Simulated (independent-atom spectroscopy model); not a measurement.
## NaZnSO₄F: ion backscattering

Material: NaZnSO₄F, density 3.437 g/cm³ (from a DFT-relaxed cell). Simulated ion backscattering from a thin film (Rutherford cross sections with L'Ecuyer screening, mean atomic weights, no energy loss or resonances); ideal resolution, and atoms about as light as the ion give no peak.

Conditions: 0.3 MeV ¹H ions, scattering angle 150°.

| energy (keV) | assignment | relative intensity | kinematic factor | cross section (b/sr) |
| --- | --- | --- | --- | --- |
| 237.1 | O | 28.6 | 0.7903 | 1.05 |
| 246.1 | F | 9.1 | 0.8203 | 1.33 |
| 254.7 | Na | 13.6 | 0.8491 | 1.99 |
| 266.8 | S | 28.7 | 0.8893 | 4.20 |
| 283.2 | Zn | 100.0 | 0.9441 | 14.7 |
